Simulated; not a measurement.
A run. Input:

Input:
```yaml
crystal:
  lattice:
    - [3.6, 0.0, 0.0]
    - [0.0, 3.6, 0.0]
    - [0.0, 0.0, 5.18]
  atoms:
    - { symbol: Zr, position: [0.0, 0.0, 0.0] }
    - { symbol: Zr, position: [0.5, 0.5, 0.5] }
    - { symbol: O, position: [0.0, 0.5, 0.2033] }
    - { symbol: O, position: [0.0, 0.5, 0.7033] }
    - { symbol: O, position: [0.5, 0.0, 0.2967] }
    - { symbol: O, position: [0.5, 0.0, 0.7967] }
kpoints:
  mp_grid: { grid: [7, 7, 5] }
basis: { xc_grid: 2 }
hamiltonian:
  xc: lda
  pseudopotentials: { kind: paw }
scf:
  occupations: { method: gaussian, width: 0.05 }
relax:
  f_tol: 0.02
  max_steps: 150
  cell: {}
output: { eigenvalues: true }
```

Output (shortened):

```
Pseudopotential: Zr, paw, valence charge 12
Pseudopotential: O, paw, valence charge 6
Functional definition: SPW92
Crystal: 6 atoms, lattice volume = 67.133 Å³
Basis set: ecut = 420 eV, 1297 PW (Γ), exchange–correlation on 50×50×72 points (8 copies of the dense FFT grid, shifted against one another)
Bands: 30, of which v1, the nominal top of the filled ones, is band 24 counted from 1 (23 counted from 0)
Symmetry: 16 space group operations
Space group: P42/nmc (ITA 137), of the structure as read, at distance tolerance 4.1e-5 Å
k-points: 30 of 245
SCF 1 converged in 6 iterations: F = -10387.128162 eV  dr2 = 2.52e-8
relax step   1: F+E_penalty+E_count = -10387.12816166 eV  Δ(F+E_penalty+E_count) = +0.000e0 eV  max|allowed force component| = 9.648e-2 eV/Å  Δτ_max = 0.0000 Å  P = -8.244 GPa  Ω = 67.133 Å³  (6 SCF iters, dr2 threshold 1.00e-7 eV, accepted)
Crystal: 6 atoms, lattice volume = 64.321 Å³
Basis set: ecut = 420 eV, 1253 PW (Γ), exchange–correlation on 50×50×72 points (8 copies of the dense FFT grid, shifted against one another)
SCF 2 converged in 6 iterations: F = -10387.200118 eV  dr2 = 1.44e-8
relax step   2: F+E_penalty+E_count = -10387.20011814 eV  Δ(F+E_penalty+E_count) = -7.196e-2 eV  max|allowed force component| = 5.752e-2 eV/Å  Δτ_max = 0.0100 Å  P = +2.367 GPa  Ω = 64.321 Å³  energy of the carried Pulay correction = +1.792e-2 eV  (6 SCF …
Crystal: 6 atoms, lattice volume = 64.879 Å³
SCF 3 converged in 5 iterations: F = -10387.200603 eV  dr2 = 3.81e-8
relax step   3: F+E_penalty+E_count = -10387.20060283 eV  Δ(F+E_penalty+E_count) = -4.847e-4 eV  max|allowed force component| = 3.073e-2 eV/Å  Δτ_max = 0.0010 Å  P = -0.018 GPa  Ω = 64.879 Å³  energy of the carried Pulay correction = +1.431e-2 eV  (5 SCF …
Crystal: 6 atoms, lattice volume = 64.556 Å³
SCF 4 converged in 6 iterations: F = -10387.184725 eV  dr2 = 3.16e-8
relax step   4: F+E_penalty+E_count = -10387.18472481 eV  Δ(F+E_penalty+E_count) = +1.588e-2 eV  max|allowed force component| = 1.562e-1 eV/Å  Δτ_max = 0.0661 Å  P = -1.311 GPa  Ω = 64.556 Å³  energy of the carried Pulay correction = +1.639e-2 eV  (6 SCF …
Crystal: 6 atoms, lattice volume = 64.775 Å³
SCF 5 converged in 8 iterations: F = -10387.201770 eV  dr2 = 1.00e-11
relax step   5: F+E_penalty+E_count = -10387.20177016 eV  Δ(F+E_penalty+E_count) = -1.167e-3 eV  max|allowed force component| = 1.088e-2 eV/Å  Δτ_max = 0.0113 Å  P = -0.088 GPa  Ω = 64.775 Å³  energy of the carried Pulay correction = +1.498e-2 eV  (8 SCF iters, accepted)
Crystal: 6 atoms, lattice volume = 64.784 Å³
SCF 6 converged in 4 iterations: F = -10387.201769 eV  dr2 = 3.44e-8
relax step   6: F+E_penalty+E_count = -10387.20176883 eV  Δ(F+E_penalty+E_count) = +1.329e-6 eV  max|allowed force component| = 3.668e-4 eV/Å  Δτ_max = 0.0028 Å  P =  0.000 GPa  Ω = 64.784 Å³  energy of the carried Pulay correction = +1.492e-2 eV  (4 SCF …
Crystal: 6 atoms, lattice volume = 64.784 Å³
Basis set: ecut = 420 eV, 1253 PW (Γ), exchange–correlation on 48×48×72 points (8 copies of the dense FFT grid, shifted against one another)
SCF 7 converged in 5 iterations: F = -10387.189363 eV  dr2 = 3.17e-11
relax step   7: F+E_penalty+E_count = -10387.18936341 eV  Δ(F+E_penalty+E_count) = +1.241e-2 eV  max|allowed force component| = 1.185e-3 eV/Å  Δτ_max = 0.0000 Å  P = -0.319 GPa  Ω = 64.784 Å³  stress off target by 3.23e-1 GPa  SCF on the basis re-selected at …
Crystal: 6 atoms, lattice volume = 64.684 Å³
SCF 8 converged in 4 iterations: F = -10387.190113 eV  dr2 = 4.92e-8
relax step   8: F+E_penalty+E_count = -10387.19011273 eV  Δ(F+E_penalty+E_count) = -7.493e-4 eV  max|allowed force component| = 3.092e-4 eV/Å  Δτ_max = 0.0022 Å  P = -0.009 GPa  Ω = 64.684 Å³  energy of the carried Pulay correction = +6.420e-4 eV  (4 SCF …
Crystal: 6 atoms, lattice volume = 64.684 Å³
SCF 9 converged in 5 iterations: F = -10387.189286 eV  dr2 = 3.44e-12
relax step   9: F+E_penalty+E_count = -10387.18928557 eV  Δ(F+E_penalty+E_count) = +8.272e-4 eV  max|allowed force component| = 4.012e-4 eV/Å  Δτ_max = 0.0000 Å  P = -0.019 GPa  Ω = 64.684 Å³  stress off target by 2.76e-2 GPa  SCF on the basis re-selected at …
SCF converged after 5 iterations
Stability not checked: this state was not tested for a lower state beside it, because too few of the mixer's solves of this state at the end of the SCF gave a …
Free energy (F): -10387.189286 eV
Harris-Foulkes:  -10387.189286 eV  (|F-HF|=1.82e-12)
Internal energy: -10387.189286 eV  (E = F + TS)
E sigma→0 (E₀):  -10387.189286 eV
Fermi energy:    13.510871 eV
--- Per-component energies (eV) ---
  E_band       = -122.718105
  E_kinetic    = 1376.196625
  E_local      = -2276.766078  (includes V_loc(G=0)·N_el)
  E_nonlocal   = 359.124433
  E_hartree    = 746.194863
  E_xc         = -617.145614
  E_vxc        = -762.198225  (∫ρ·V_xc dr)
  E_paw        = -6284.980914  (= ΣΔE_a)
  E_vpaw       = -311.474813  (= ΣTr[D̂ρ^β])
  E_aug_tail   = 0.010224  (compensation charges beyond the density's cutoff)
  E_ewald      = -3690.951312
  E_core_change = 1.128488  (= ΣΔE_core)
  E_smearing   =  0.000000  (= −TS)
  E_closure    =  0.000000  (closes the sum)
  Σ components = -10387.189286   (vs F -10387.189286, Δ=0.00e0)
--- Forces (eV/Å), atoms counted from 1 ---
  atom   1  Zr     0.00000000     0.00000000     0.00000000
  atom   2  Zr     0.00000000     0.00000000     0.00000000
  atom   3  O      0.00000000     0.00000000     0.00040115
  atom   4  O      0.00000000     0.00000000     0.00040115
  atom   5  O      0.00000000     0.00000000    -0.00040115
  atom   6  O      0.00000000     0.00000000    -0.00040115
  max |Σ_I F_I| component: 2.78e-17 eV/Å
--- Stress (GPa, compression-positive) ---
       -0.027594       0.000000       0.000000
        0.000000      -0.027594       0.000000
        0.000000       0.000000      -0.002231
  P = ⅓ Tr σ = -0.0191 GPa (-0.191 kbar)
--- Band table (eV; the first three rows and the last of 30) ---
  k-point 0: bands = ["-35.5707", "-35.5013", "-14.3216", "-13.6905", "-13.6905", "-13.5179", "-13.5016", "-13.5016", "-5.9817", "-4.6339", "-3.7739", "-3.4881", "6.1756", "6.6017", "6.7335", "6.7335", "8.9550", "8.9550", "10.2565", "10.2565", "11.0520", …
  k-point 1: bands = ["-35.5641", "-35.5079", "-14.2554", "-13.6728", "-13.6728", "-13.6078", "-13.5199", "-13.5199", "-5.7818", "-4.5391", "-4.0130", "-3.6098", "6.5348", "6.8571", "6.8571", "6.9975", "8.5080", "8.5080", "10.3402", "10.6249", "10.6249", …
  k-point 2: bands = ["-35.5468", "-35.5253", "-14.0732", "-13.8274", "-13.6263", "-13.6263", "-13.5673", "-13.5673", "-5.2569", "-4.5898", "-4.2773", "-3.9227", "7.2189", "7.2189", "7.5222", "7.8108", "7.8108", "8.0585", "8.9146", "9.4847", "11.0359", …
  k-point 29: bands = ["-35.4979", "-35.4968", "-14.1732", "-14.1558", "-14.0143", "-13.9793", "-13.6830", "-13.6824", "-4.1789", "-4.1415", "-3.9629", "-3.9024", "6.8269", "6.8966", "7.6878", "7.7859", "9.0449", "9.2494", "9.5684", "9.8657", "10.4444", …
--- Relaxed structure (7 steps of the walk, 6 accepted, 2 SCFs on fresh bases) ---
  F+E_penalty+E_count = -10387.18928557 eV   max|allowed force component| = 4.012e-4 eV/Å   (the final SCF, on the basis selected at the relaxed cell)
  cell:  # Å, volume = 64.6841 Å³
    - [3.5575847200623953, 0.0, 0.0]
    - [0.0, 3.5575847200623953, 0.0]
    - [0.0, 0.0, 5.110780065486198]
  atoms:
    - { symbol: Zr, position: [0.0, 0.0, 0.0] }
    - { symbol: Zr, position: [0.49999999999999994, 0.49999999999999994, 0.4999999999999999] }
    - { symbol: O, position: [0.0, 0.49999999999999994, 0.20708858494250218] }
    - { symbol: O, position: [0.0, 0.49999999999999994, 0.7070885849425019] }
    - { symbol: O, position: [0.49999999999999994, 0.0, 0.2929114150574978] }
    - { symbol: O, position: [0.49999999999999994, 0.0, 0.7929114150574977] }
```

Cost: very roughly 40 core-seconds on shared cores.

Space group P4_2/nmc. This is a known high-temperature phase of the composition, computed here at zero pressure and temperature. The LDA relaxation kept the symmetry of its start; its stability against distortions is not shown here. The run is not spin-polarised. Spin–orbit coupling is left out wherever it is not named.

Potentials: the later of the program's two PAW sets.

The program is a plane-wave DFT code.
